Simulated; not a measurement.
# RuS2 — 101Ru nuclear quadrupole resonance

Cell: a structure deposited in the COD, its atoms then relaxed with PBE in this cell.

Space group Pa-3 (No. 205); a = 5.5700 Å.

```
site  Wyckoff  site symmetry       x       y       z
  Ru       4a           .-3.  0.0000  0.0000  0.0000
   S       8c            .3.  0.6132  0.6132  0.6132
```

One atom of each set is listed.

All values are calculated (DFT, r2SCAN, plane waves and PAW, scalar-relativistic, collinear spin, 500 eV cutoff, Γ-centred 6×6×6 k-points, Fermi–Dirac smearing 0.05 eV), not measured. Start moments as typed (μB): 2 on each Ru, none on the rest.

101Ru: I = 5/2, Q = 457.0 mb (year-2017 value). Static lattice, zero field.

**Question.** The simulated lines lie at 7.63, 15.3 MHz. What are |C_Q|, η and |V_zz| at Ru?

**Answer.** For I = 5/2 and η = 0 the lines are 3|C_Q|/20 and twice that; η pulls their ratio below 2. Here |C_Q| = 50.9 MHz, η = 0.00 and |V_zz| = 4.61 × 10²¹ V/m². The calculation gives V_zz negative; the lines don't show the sign. The site has 6 S at 2.33 Å.

An axis of threefold or higher order runs through Ru, so V_zz lies along it and η is zero.

At this cell the r2SCAN pressure is 7 GPa, so with r2SCAN the cell would grow if it were relaxed. The program didn't check the stability of this electronic state in full, so a lower one may lie near. Without spin–orbit coupling (the program notes it for Ru) the gradients can shift by some per cent, and by up to a factor of two, as the program warns. With these PAW files V_zz is typically within 2 to 3 % of all-electron values, but misses above 10 % occur on Ru. The start moments die out, and the run ends without spin.

Timing: the run behind this (12 atoms in its input) took 3.1 min on one thread of Arm Neoverse V2, with a peak memory of 1.2 GiB. The command was `dft run input.yaml --threads 1 --pin off --max-ram 3072MiB --backend cpu --events-out ev --progress --plain --runs-dir out`. The host was shared, and the program was a development build.
